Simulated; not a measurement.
Input file for the program:

Input:
```yaml
crystal:
  lattice:
    - [3.5099999276, 0.0, 0.0]
    - [-1.7549999638, 3.0397491046, 0.0]
    - [0.0, 0.0, 5.56335]
  atoms:
    - { symbol: Lu, position: [0.3333333333, 0.6666666667, 0.75] }
    - { symbol: Lu, position: [0.6666666667, 0.3333333333, 0.25] }
kpoints:
  mp_grid: { grid: [11, 11, 6] }
basis: { xc_grid: 2 }
hamiltonian:
  xc: pbe
  dispersion: d3bj
  pseudopotentials: { kind: paw }
scf:
  occupations: { method: gaussian, width: 0.1 }
relax:
  f_tol: 0.02
  max_steps: 150
  cell: {}
output: { eigenvalues: true }
```

Output (shortened):

```
Pseudopotential: Lu, paw, valence charge 25
Functional definition: PBE
Crystal: 2 atoms, lattice volume = 59.358 Å³
Basis set: ecut = 420 eV, 1141 PW (Γ), exchange–correlation on 48×48×80 points (8 copies of the dense FFT grid, shifted against one another)
Bands: 31, of which v1, the nominal top of the filled ones, is band 25 counted from 1 (24 counted from 0)
Symmetry: 24 space group operations
Space group: P63/mmc (ITA 194), of the structure as read, at distance tolerance 3.9e-5 Å
k-points: 64 of 726
SCF iter   1: F=—  HF=-29465.554613 eV  |F-HF|=—  |Δ(HF+E_count)|=         —  Δρ=1.82e-3  dr2=1.29e-3  ethr=1.77e-3  ⟨swp⟩=5.2  Hψ=8431  notcnv=0
preconditioner: auto → Kerker (q_TF=auto, 2.651 Å⁻¹)
SCF iter   2: F=—  HF=-29465.549141 eV  |F-HF|=—  |Δ(HF+E_count)|=   5.47e-3  Δρ=1.87e-3  dr2=1.59e-3  ethr=2.58e-6  ⟨swp⟩=3.5  Hψ=5886  notcnv=0  defer=2
SCF iter   3: F=—  HF=-29465.547354 eV  |F-HF|=—  |Δ(HF+E_count)|=   1.79e-3  Δρ=9.47e-4  dr2=4.46e-4  ethr=2.58e-6  ⟨swp⟩=3.0  Hψ=4397  notcnv=0  defer=3
SCF iter   4: F=—  HF=-29465.547278 eV  |F-HF|=—  |Δ(HF+E_count)|=   7.52e-5  Δρ=3.88e-4  dr2=7.92e-5  ethr=8.91e-7  ⟨swp⟩=2.1  Hψ=3630  notcnv=0  defer=4
SCF iter   5: F=—  HF=-29465.547281 eV  |F-HF|=—  |Δ(HF+E_count)|=   2.56e-6  Δρ=7.07e-5  dr2=2.93e-6  ethr=1.58e-7  ⟨swp⟩=2.1  Hψ=3424  notcnv=0  defer=4
SCF iter   6: F=—  HF=-29465.547283 eV  |F-HF|=—  |Δ(HF+E_count)|=   1.56e-6  Δρ=1.42e-5  dr2=6.06e-8  ethr=2.00e-10  ⟨swp⟩=10.8  Hψ=15527  notcnv=0
SCF iter   7: F=—  HF=-29465.547282 eV  |F-HF|=—  |Δ(HF+E_count)|=   7.89e-7  Δρ=6.06e-6  dr2=9.90e-9  ethr=1.21e-10  ⟨swp⟩=7.0  Hψ=10639  notcnv=0
SCF iter   8: F=-29465.547281 eV  HF=-29465.547281 eV  |F-HF|=6.76e-8  |Δ(HF+E_count)|=   2.80e-7  Δρ=2.26e-6  dr2=9.75e-10  ethr=1.98e-11  ⟨swp⟩=7.3  Hψ=10573  notcnv=0
SCF 1 converged in 8 iterations: F = -29465.547281 eV  dr2 = 9.75e-10
relax step   1: F+E_penalty+E_count = -29465.54728138 eV  Δ(F+E_penalty+E_count) = +0.000e0 eV  max|allowed force component| = 4.395e-17 eV/Å  Δτ_max = 0.0000 Å  P = -2.869 GPa  Ω = 59.358 Å³  (8 SCF iters, dr2 threshold 1.00e-7 eV, accepted)
Crystal: 2 atoms, lattice volume = 55.258 Å³
Basis set: ecut = 420 eV, 1085 PW (Γ), exchange–correlation on 48×48×80 points (8 copies of the dense FFT grid, shifted against one another)
iter 1 solved again at ethr=3.50e-6 eV; its pass at ethr=3.10e-3 eV (dr2=1.75e-3 eV) is discarded
SCF iter   1: F=—  HF=-29465.586873 eV  |F-HF|=—  |Δ(HF+E_count)|=         —  Δρ=2.56e-3  dr2=1.74e-3  ethr=3.50e-6  ⟨swp⟩=4.2  Hψ=17410  notcnv=0
preconditioner: auto → Kerker (q_TF=auto, 2.683 Å⁻¹)
SCF iter   2: F=—  HF=-29465.586330 eV  |F-HF|=—  |Δ(HF+E_count)|=   5.44e-4  Δρ=5.91e-4  dr2=1.32e-4  ethr=3.48e-6  ⟨swp⟩=3.0  Hψ=4532  notcnv=0
SCF iter   3: F=—  HF=-29465.585983 eV  |F-HF|=—  |Δ(HF+E_count)|=   3.47e-4  Δρ=8.07e-4  dr2=1.69e-4  ethr=2.64e-7  ⟨swp⟩=3.5  Hψ=5535  notcnv=0
SCF iter   4: F=—  HF=-29465.585955 eV  |F-HF|=—  |Δ(HF+E_count)|=   2.75e-5  Δρ=1.49e-4  dr2=8.93e-6  ethr=2.64e-7  ⟨swp⟩=2.3  Hψ=3622  notcnv=0
SCF iter   5: F=—  HF=-29465.585962 eV  |F-HF|=—  |Δ(HF+E_count)|=   6.45e-6  Δρ=9.80e-5  dr2=2.06e-6  ethr=1.79e-8  ⟨swp⟩=2.9  Hψ=3713  notcnv=0
SCF iter   6: F=—  HF=-29465.585962 eV  |F-HF|=—  |Δ(HF+E_count)|=   7.42e-7  Δρ=1.63e-5  dr2=1.04e-7  ethr=4.00e-10  ⟨swp⟩=8.4  Hψ=15930  notcnv=0
SCF iter   7: F=-29465.585962 eV  HF=-29465.585962 eV  |F-HF|=2.04e-10  |Δ(HF+E_count)|=   4.83e-8  Δρ=2.75e-6  dr2=3.86e-9  ethr=2.08e-10  ⟨swp⟩=6.2  Hψ=9736  notcnv=0
SCF 2 converged in 7 iterations: F = -29465.585962 eV  dr2 = 3.86e-9
relax step   2: F+E_penalty+E_count = -29465.58596231 eV  Δ(F+E_penalty+E_count) = -3.868e-2 eV  max|allowed force component| = 6.014e-17 eV/Å  Δτ_max = 0.0000 Å  P = +0.301 GPa  Ω = 55.258 Å³  energy of the carried Pulay correction = +1.079e-3 eV  (7 SCF …
Crystal: 2 atoms, lattice volume = 55.611 Å³
iter 1 solved again at ethr=1.19e-7 eV; its pass at ethr=3.10e-3 eV (dr2=5.96e-5 eV) is discarded
SCF iter   1: F=—  HF=-29465.586234 eV  |F-HF|=—  |Δ(HF+E_count)|=         —  Δρ=2.45e-4  dr2=1.78e-5  ethr=1.19e-7  ⟨swp⟩=5.1  Hψ=15278  notcnv=0
preconditioner: auto → Kerker (q_TF=auto, 2.680 Å⁻¹)
SCF iter   2: F=—  HF=-29465.586230 eV  |F-HF|=—  |Δ(HF+E_count)|=   3.62e-6  Δρ=4.61e-5  dr2=9.26e-7  ethr=3.56e-8  ⟨swp⟩=3.0  Hψ=4564  notcnv=0
SCF iter   3: F=—  HF=-29465.586226 eV  |F-HF|=—  |Δ(HF+E_count)|=   3.93e-6  Δρ=7.17e-5  dr2=1.53e-6  ethr=4.00e-10  ⟨swp⟩=11.6  Hψ=15115  notcnv=0
SCF iter   4: F=-29465.586226 eV  HF=-29465.586226 eV  |F-HF|=1.00e-8  |Δ(HF+E_count)|=   3.17e-7  Δρ=1.43e-5  dr2=9.48e-8  ethr=4.00e-10  ⟨swp⟩=5.9  Hψ=12543  notcnv=0
SCF 3 converged in 4 iterations: F = -29465.586226 eV  dr2 = 9.48e-8
relax step   3: F+E_penalty+E_count = -29465.58622600 eV  Δ(F+E_penalty+E_count) = -2.637e-4 eV  max|allowed force component| = 1.596e-16 eV/Å  Δτ_max = 0.0000 Å  P = -0.019 GPa  Ω = 55.611 Å³  energy of the carried Pulay correction = +9.828e-4 eV  (4 SCF …
Crystal: 2 atoms, lattice volume = 55.611 Å³
Basis set: ecut = 420 eV, 1085 PW (Γ), exchange–correlation on 48×48×72 points (8 copies of the dense FFT grid, shifted against one another)
iter 1 solved again at ethr=1.18e-8 eV; its pass at ethr=3.10e-3 eV (dr2=5.88e-6 eV) is discarded
SCF iter   1: F=—  HF=-29465.585396 eV  |F-HF|=—  |Δ(HF+E_count)|=         —  Δρ=6.48e-5  dr2=4.07e-7  ethr=1.18e-8  ⟨swp⟩=6.4  Hψ=19465  notcnv=0
preconditioner: auto → Kerker (q_TF=auto, 2.680 Å⁻¹)
SCF iter   2: F=—  HF=-29465.585403 eV  |F-HF|=—  |Δ(HF+E_count)|=   6.97e-6  Δρ=6.10e-5  dr2=1.22e-6  ethr=8.14e-10  ⟨swp⟩=3.8  Hψ=5809  notcnv=0
SCF iter   3: F=—  HF=-29465.585402 eV  |F-HF|=—  |Δ(HF+E_count)|=   4.49e-7  Δρ=3.12e-5  dr2=2.25e-7  ethr=8.14e-10  ⟨swp⟩=3.0  Hψ=4431  notcnv=0
SCF iter   4: F=—  HF=-29465.585402 eV  |F-HF|=—  |Δ(HF+E_count)|=   2.42e-8  Δρ=5.13e-6  dr2=1.16e-8  ethr=4.49e-10  ⟨swp⟩=2.0  Hψ=3347  notcnv=0
SCF iter   5: F=—  HF=-29465.585402 eV  |F-HF|=—  |Δ(HF+E_count)|=   4.27e-9  Δρ=1.33e-6  dr2=7.68e-10  ethr=2.32e-11  ⟨swp⟩=3.5  Hψ=4445  notcnv=0
SCF iter   6: F=—  HF=-29465.585402 eV  |F-HF|=—  |Δ(HF+E_count)|=  7.28e-12  Δρ=5.40e-7  dr2=1.35e-10  ethr=1.54e-12  ⟨swp⟩=2.0  Hψ=3297  notcnv=0
SCF iter   7: F=—  HF=-29465.585402 eV  |F-HF|=—  |Δ(HF+E_count)|=  2.18e-11  Δρ=1.36e-7  dr2=1.27e-11  ethr=1.00e-12  ⟨swp⟩=8.0  Hψ=14494  notcnv=0
SCF iter   8: F=-29465.585402 eV  HF=-29465.585402 eV  |F-HF|=3.64e-12  |Δ(HF+E_count)|=  7.28e-12  Δρ=2.14e-8  dr2=2.11e-13  ethr=1.00e-12  ⟨swp⟩=7.6  Hψ=12326  notcnv=0
SCF 4 converged in 8 iterations: F = -29465.585402 eV  dr2 = 2.11e-13
relax step   4: F+E_penalty+E_count = -29465.58540216 eV  Δ(F+E_penalty+E_count) = +8.238e-4 eV  max|allowed force component| = 1.365e-16 eV/Å  Δτ_max = 0.0000 Å  P = -0.033 GPa  Ω = 55.611 Å³  stress off target by 4.70e-2 GPa  SCF on the basis re-selected at …
basis re-selected at this cell: Δ(F+E_penalty+E_count) = +8.238e-4 eV, ΔP = -0.014 GPa vs the last step
the relaxation is at rest under the 24 symmetry operations that the run kept from its start: a minimum is not shown …
SCF converged after 8 iterations
Free energy (F): -29465.585402 eV
Harris-Foulkes:  -29465.585402 eV  (|F-HF|=3.64e-12)
Internal energy: -29465.572023 eV  (E = F + TS)
E sigma→0 (E₀):  -29465.578713 eV
Entropy (-TS):   -0.013379 eV (-6.689 meV/atom)
Fermi energy:    14.445502 eV
--- Per-component energies (eV) ---
  E_band       = 33.062839
  E_kinetic    = 838.170608
  E_local      = -13241.925254  (includes V_loc(G=0)·N_el)
  E_nonlocal   = 1153.039973
  E_hartree    = 5548.351991
  E_xc         = -436.418683
  E_vxc        = -516.642504  (∫ρ·V_xc dr)
  E_paw        = -14748.888939  (= ΣΔE_a)
  E_vpaw       = 703.716000  (= ΣTr[D̂ρ^β])
  E_aug_tail   = 0.000068  (compensation charges beyond the density's cutoff)
  E_ewald      = -8577.160138
  E_disp       = -0.741650  (pairwise vdW)
  E_smearing   = -0.013379  (= −TS)
  E_closure    = 0.000000  (closes the sum)
  Σ components = -29465.585402   (vs F -29465.585402, Δ=0.00e0)
  [band-id]    e_kinetic+e_local+e_nonlocal+2·e_hartree+e_vxc+e_vpaw+e_augmentation_tail = 33.062872   (vs E_band 33.062839, Δ=3.29e-5)
--- Forces (eV/Å), atoms counted from 1 ---
  atom   1  Lu     0.00000000     0.00000000     0.00000000
  atom   2  Lu     0.00000000     0.00000000     0.00000000
  max |Σ_I F_I| component: 4.63e-18 eV/Å
--- Stress (GPa, compression-positive) ---
       -0.026191       0.000000       0.000000
        0.000000      -0.026191       0.000000
        0.000000       0.000000      -0.047013
  P = ⅓ Tr σ = -0.0331 GPa (-0.331 kbar)
--- Band table (eV; the first three rows and the last of 64) ---
  k-point 0: bands = ["-41.5969", "-41.5521", "-12.6268", "-12.1265", "-12.1265", "-12.0273", "-12.0273", "-11.9865", "8.3050", "9.5828", "9.5919", "9.6017", "9.6281", "9.6281", "9.6353", "9.6353", "9.6475", "9.6475", "9.6570", "9.6846", "9.6846", "9.7050", …
  k-point 1: bands = ["-41.5939", "-41.5551", "-12.5863", "-12.1199", "-12.1199", "-12.0340", "-12.0340", "-12.0321", "8.5223", "9.5761", "9.5965", "9.6035", "9.6154", "9.6154", "9.6370", "9.6370", "9.6534", "9.6534", "9.6553", "9.6915", "9.6915", "9.7053", …
  k-point 2: bands = ["-41.5857", "-41.5634", "-12.4742", "-12.1545", "-12.1018", "-12.1018", "-12.0522", "-12.0522", "9.1389", "9.5733", "9.5853", "9.6079", "9.6079", "9.6205", "9.6207", "9.6207", "9.6488", "9.6751", "9.6751", "9.6971", "9.6971", "9.7062", …
  k-point 63: bands = ["-41.5526", "-41.5526", "-12.5030", "-12.5030", "-12.3276", "-12.3276", "-12.0970", "-12.0970", "9.6192", "9.6192", "9.6245", "9.6245", "9.6321", "9.6321", "9.6373", "9.6373", "9.6529", "9.6529", "9.6584", "9.6584", "9.6834", "9.6834", …
--- Relaxed structure (3 steps of the walk, 3 accepted, 1 SCFs on fresh bases) ---
  F+E_penalty+E_count = -29465.58540216 eV   max|allowed force component| = 1.365e-16 eV/Å   (the final SCF, on the basis selected at the relaxed cell)
  cell:  # Å, volume = 55.6111 Å³
    - [3.453610250270848, 0.0, 0.0]
    - [-1.726805125135424, 2.9909142115048875, 0.0]
    - [0.0, 0.0, 5.383744216589985]
  atoms:
    - { symbol: Lu, position: [0.3333333333333333, 0.6666666666666666, 0.7499999999999999] }
    - { symbol: Lu, position: [0.6666666666666666, 0.3333333333333333, 0.24999999999999997] }
```

Cost: about 30 core-seconds (a rough figure) on shared cores.

Space group P6_3/mmc (hcp (Mg type)). The cell was relaxed with PBE+D3(BJ) under the symmetry of its start. The pairwise dispersion correction was not fitted to metals. Scalar-relativistic: spin–orbit coupling is off unless named, which matters more the heavier the elements.

Potentials: the later of the program's two PAW sets.

The program is a plane-wave DFT code.
